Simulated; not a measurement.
**Question.** Each is relaxed and computed with DFT-PBE with PAW potentials. Which is the only one that PBE leaves without a band gap?
A) GaN, wurtzite
B) GaSb, zinc blende
C) ZnSe, zinc blende
D) Ga2O3, C2/m (Pearson symbol mS20)

**Answer.** B, GaSb, zinc blende. GaSb: no gap (a failure of PBE, as real GaSb is a semiconductor); GaN: gap 1.71 eV (direct); Ga2O3: gap 2.01 eV; ZnSe: gap 1.15 eV (direct). All cells were relaxed under the symmetry of their starts (and spin orders); stability against distortions was not tested throughout. Scalar-relativistic: spin–orbit coupling is off unless named, which matters more the heavier the elements.

Potentials: the earlier of the program's two PAW sets.
